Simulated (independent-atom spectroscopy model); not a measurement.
**Photoelectron survey of Ba₂MgB₆O₁₂**

Material: Ba₂MgB₆O₁₂, density 3.666 g/cm³ (from a DFT-relaxed cell). Simulated without chemical shifts from Dirac-Slater cross sections, dipole angular factors and TPP-2M paths; analyser transmission is flat. The TPP-2M gap parameter is set to 0, which shortens the paths if the solid is an insulator. At this photon energy non-dipole terms are ignored and TPP-2M is extrapolated. Listed are full shells bound by more than 14 eV, with kinetic energy above 150 eV and area above 1 % of the strongest (a doublet is listed only if both partners pass the cuts on binding and kinetic energy, and then whole if its stronger partner passes 1 %); Auger lines and the 2s levels of N, O and F are left out, and shallow levels are bands in real solids.

Conditions: photon energy 5414.7 eV, 45° between source and analyser.

```tsv
binding energy (eV)	assignment	relative intensity
14.8	Ba 5p3/2	3.5
17.0	Ba 5p1/2	2.0
30.3	Ba 5s	2.4
88.6	Mg 2s	1.3
89.9	Ba 4d5/2	11.8
92.6	Ba 4d3/2	8.4
178.6	Ba 4p3/2	23.7
188.0	B 1s	3.4
192.0	Ba 4p1/2	13.4
253.5	Ba 4s	13.1
532.0	O 1s	47.8
780.5	Ba 3d5/2	60.3
795.7	Ba 3d3/2	43.0
1063.0	Ba 3p3/2	100.0
1137.0	Ba 3p1/2	55.2
1293.0	Ba 3s	46.4
1303.0	Mg 1s	17.6
```
